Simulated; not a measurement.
NiTe$_{2}$:
```yaml
crystal:
  lattice:
    - [3.88507, 0.00000, 0.00000]
    - [-1.94253, 3.36457, 0.00000]
    - [0.00000, 0.00000, 5.35543]
  atoms:
    - { symbol: Ni, position: [0.00000, 0.00000, 0.00000] }
    - { symbol: Te, position: [0.33333, 0.66667, 0.24475] }
    - { symbol: Te, position: [0.66667, 0.33333, 0.75525] }
```

Relaxed with PBE. Special points in fractions of this cell's reciprocal vectors: Γ (0.000, 0.000, 0.000); M (0.500, 0.000, 0.000); K (0.333, 0.333, 0.000); A (0.000, 0.000, 0.500); L (0.500, 0.000, 0.500); H (0.333, 0.333, 0.500).

List the band energies nearest the Fermi level at these points for plane-wave PAW PBE.

In eV from the Fermi level; about four levels below and three above (degenerate sets whole), none deeper than 8.9 eV; points with the same levels are listed once.

```json
[
 {"k": "Γ", "below": "-3.58 -3.58 -2.12 -2.12 -1.65", "above": "0.22 0.22 0.94 0.94"},
 {"k": "M", "below": "-2.85 -1.97 -1.93 -1.76", "above": "0.02 1.90 3.23"},
 {"k": "K", "below": "-1.45 -1.45 -0.38 -0.38", "above": "3.19 7.39 8.13 8.13"},
 {"k": "A", "below": "-1.74 -0.84 -0.25 -0.25", "above": "1.57 1.57 4.55"},
 {"k": "L", "below": "-1.98 -1.98 -1.90 -0.49", "above": "0.49 1.04 4.23"},
 {"k": "H", "below": "-2.49 -2.49 -1.98 -1.71 -1.71", "above": "1.95 1.95 6.70 6.70"}
]
```

Space group P-3m1 (CdI2 type). The first step of the workflow began from a Materials Project structure, measured or hypothetical; the Crystallography Open Database files this formula in space group No. 164, but the cells were not matched. Its standing as an ambient phase is unchecked. The PBE relaxation kept the symmetry of its start; its stability against distortions is not shown here. The run is not spin-polarised. A crystal of weakly bound layers computed without a dispersion correction: the cell and the soft elastic constants depend strongly on that. Spin–orbit coupling is left out wherever it is not named.

Potentials: the earlier of the program's two PAW sets.
